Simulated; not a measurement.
**How far is this Ag₅Cl from the hull?**

The calculation used an electronic-structure code, DFT PBE, scalar-relativistic, plane waves, PAW. All cells share a 420 eV cutoff and Γ-centred k meshes spaced at most about 0.3 Å⁻¹ (about 0.25 or finer for metals, 2π included). No spin polarisation.

Formation energies are uncorrected and refer to the elements' standard structures at the same level (Cl₂ as a molecule).

Temperature and zero-point effects are left out.

The competitors are the elements and 2 reference phases of this chemical system (from databases or known types: Ag2Cl3, AgCl), relaxed at the same level; other known phases may be missing.

The candidate was reached from: DyCo5 type (P6/mmm).

```xyz
6
Lattice="5.5941 0.0000 0.0000 -2.7970 4.8446 0.0000 0.0000 0.0000 4.7077" Properties=species:S:1:pos:R:3 pbc="T T T"
Ag    2.7970    0.0000    2.3539
Ag    1.3985    2.4223    2.3539
Ag   -1.3985    2.4223    2.3539
Ag    0.0000    3.2297    0.0000
Ag    2.7970    1.6149    0.0000
Cl    0.0000    0.0000    0.0000
```

The lowest competing mixture at this composition:

```
phase      space group         source  share of atoms  ΔE_f (eV/atom)
   Ag                -        element          0.6667         -0.0048
 AgCl  Fm-3m (No. 225)  textbook type          0.3333          -0.452
```

The lowest database cell of Ag (-0.0048) lies slightly below the reference, hence the non-zero entry.

**Question.** What are the hull's energy here, the candidate's formation energy and its margin?

**Answer.** The hull lies at -0.154 eV/atom, the weighted sum of the last column. The candidate has 0.065 eV/atom, which is 0.22 eV/atom above it. The candidate matches no cell in the subsets of the Crystallography Open Database and the Materials Project at hand. A phase this far over the hull is unlikely to be made.
